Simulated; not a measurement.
### Question
Each is relaxed and computed with PBEsol in a plane-wave PAW code. Which is the only metal?
A) RuC, CsCl type
B) SiBCN, P3m1 (B on 1b, Si on 1c, C on 1b, N on 1c)
C) CaO, CsCl type
D) B4C, R-3m (B on 18h, B on 18h, C on 6c, C on 3b)

### Answer
A, RuC, CsCl type. RuC: metal; SiBCN: gap 2.40 eV (indirect); B4C: gap 1.46 eV (indirect); CaO: gap 2.69 eV (indirect). Constructed cells (a structure type filled with these elements, in neither database checked): RuC, CsCl type. Typed or built starts, not in the databases checked: SiBCN, P3m1 (B on 1b, Si on 1c, C on 1b, N on 1c). Not the usual ambient phase: CaO, CsCl type. Standing as an ambient phase not checked: B4C, R-3m (B on 18h, B on 18h, C on 6c, C on 3b). Unstable at this level: RuC, CsCl type; CaO, CsCl type. All cells were relaxed under the symmetry of their starts (and spin orders); stability against distortions was not tested throughout. Rows with no word on spin ran without spin polarisation. Spin–orbit coupling is left out wherever it is not named.

Potentials: the earlier of the program's two PAW sets. The files were generated under PBE; for other functionals the program regenerates the frozen cores, and for LDA and PBEsol the local potential too.
